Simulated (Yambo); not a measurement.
Material: AlAs (wurtzite, space group P6_3mc, No. 186) under isotropic strain of -0.5 % on all lattice vectors; a = b = 3.9844 Å, c = 6.5437 Å, α = β = 90.00°, γ = 120.00° (4 atoms in the cell). The PBEsol cell relaxed from Materials Project entry mp-8881 was given an isotropic strain of -0.5 % on all lattice vectors, and the atoms were relaxed again.

With PBE (stringent potentials; Quantum ESPRESSO, PseudoDojo norm-conserving, 104 Ry, no spin-orbit coupling), the gap between the mesh's edge points (Γ → Γ) is 1.825 eV.

**Question.** By how much does one-shot G0W0 (Yambo; 3×3×2 Γ-centred k mesh, bands 9 to 404 and a 15 Ry block in the screening, 404 bands in G with the Bruneval-Gonze terminator, plasmon pole fitted at 27.2 eV) open this gap, and what gap results?

**Answer.** The correction is 0.745 eV, giving 2.570 eV, 1.4 times the PBE value. The mesh misses a band edge: along a dense path the PBE gap is 1.74 eV against 1.83 eV on the mesh. Convergence of the G0W0 settings was not tested. The k mesh is coarse. Spin-orbit splittings are left out.

This is not the ordinary phase of the substance; no match was found in the copy of COD used, and its stability was not checked.
